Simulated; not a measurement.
HfC (rock salt, space group No. 225) under volume change, PBEsol in a plane-wave PAW code, scaled uniformly.

```tsv
V (Å³/atom)	E − E(relaxed) (meV/atom)	P (GPa)
11.121	89.4	28.17
11.488	37.7	17.33
11.854	8.9	8.01
12.221	0.0	0.00
12.588	8.1	-6.91
12.954	30.9	-12.86
13.321	66.3	-17.99
```

**Question.** What does a third-order Birch–Murnaghan fit give for V₀, B₀ and B′?

**Answer.** V₀ = 12.22 Å³/atom, B₀ = 248 GPa, B′ = 4.0.

Space group Fm-3m (rock salt). Symmetry was held in the PBEsol relaxation. The run is not spin-polarised. Scalar-relativistic: spin–orbit coupling is off unless named, which matters more the heavier the elements.

Potentials: the earlier of the program's two PAW sets. The files were generated under PBE; for other functionals the program regenerates the frozen cores, and for LDA and PBEsol the local potential too.
